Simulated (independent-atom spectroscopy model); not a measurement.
**PrCoGe₃: electron backscattering and penetration**

Material: PrCoGe₃, density 7.593 g/cm³ (from a DFT-relaxed cell). Monte Carlo simulation with 6000 electron tracks, free-atom Dirac elastic cross sections and the Joy-Luo stopping power; no straggling, secondaries or channelling.

Beam tilt 70° from the normal.

```tsv
beam (keV)	backscatter coefficient	mean exit energy / beam energy	depth holding 99 % of tracks (nm)	median deposition depth (nm)	radius holding 90 % of exits (nm)
2	0.58	0.77	31	6.2	19
15	0.62	0.83	690	170	390
25	0.63	0.84	1600	410	920
```

Run: 1.0 s of CPU time on 1 thread of Intel(R) Xeon(R) Processor @ 2.60GHz (shared host), peak memory 0.87 GiB.
